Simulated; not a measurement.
CsCrO$_{3}$F in space group Cc (No. 9; Pearson symbol mS24) under volume change, DFT-LDA with PAW potentials, shape and atoms relaxed at each volume.

```json
[
 {"V (Å³/atom)": "15.737", "E − E(relaxed) (meV/atom)": "12.2", "P (GPa)": "2.87", "gap on the k-mesh (eV)": "2.74"},
 {"V (Å³/atom)": "16.256", "E − E(relaxed) (meV/atom)": "5.0", "P (GPa)": "1.67", "gap on the k-mesh (eV)": "2.77"},
 {"V (Å³/atom)": "16.774", "E − E(relaxed) (meV/atom)": "1.1", "P (GPa)": "0.75", "gap on the k-mesh (eV)": "2.80"},
 {"V (Å³/atom)": "17.293", "E − E(relaxed) (meV/atom)": "0.0", "P (GPa)": "0.00", "gap on the k-mesh (eV)": "2.81"},
 {"V (Å³/atom)": "17.812", "E − E(relaxed) (meV/atom)": "1.0", "P (GPa)": "-0.59", "gap on the k-mesh (eV)": "2.82"},
 {"V (Å³/atom)": "18.331", "E − E(relaxed) (meV/atom)": "3.5", "P (GPa)": "-1.00", "gap on the k-mesh (eV)": "2.83"},
 {"V (Å³/atom)": "18.850", "E − E(relaxed) (meV/atom)": "7.3", "P (GPa)": "-1.39", "gap on the k-mesh (eV)": "2.85"}
]
```

Question: What does a third-order Birch–Murnaghan fit give for V₀, B₀ and B′?

Answer: V₀ = 17.29 Å³/atom, B₀ = 21.8 GPa, B′ = 7.1.

The first step of the workflow began from a Materials Project structure, measured or hypothetical; the Crystallography Open Database copy checked does not list it. With O and F taken as one species the cell has the higher symmetry C2/c, so it may be an ordered model of a mixed-site phase. Whether it is the stable phase at ambient conditions was not checked. Symmetry was held in the LDA relaxation; of distortions, only those at the zone centre were tested. No spin polarisation was allowed. No Hubbard U is applied. Scalar-relativistic: spin–orbit coupling is off unless named, which matters more the heavier the elements.

Potentials: the later of the program's two PAW sets.
